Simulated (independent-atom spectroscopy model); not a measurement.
Li₂MoP₂O₈: electron backscattering and penetration

Material: Li₂MoP₂O₈, density 3.155 g/cm³ (from a DFT-relaxed cell). Monte Carlo simulation with 6000 electron tracks, free-atom Dirac elastic cross sections and the Joy-Luo stopping power; no straggling, secondaries or channelling.

Beam tilt 0° from the normal.

| beam (keV) | backscatter coefficient | mean exit energy / beam energy | depth holding 99 % of tracks (nm) | median deposition depth (nm) | radius holding 90 % of exits (nm) |
| --- | --- | --- | --- | --- | --- |
| 20 | 0.19 | 0.62 | 2800 | 980 | 1700 |
| 25 | 0.19 | 0.64 | 4100 | 1500 | 2400 |
| 30 | 0.20 | 0.62 | 5600 | 2000 | 3400 |

Run: 2.1 s of CPU time on 1 thread of Intel(R) Xeon(R) Processor @ 2.60GHz (shared host), peak memory 0.87 GiB.
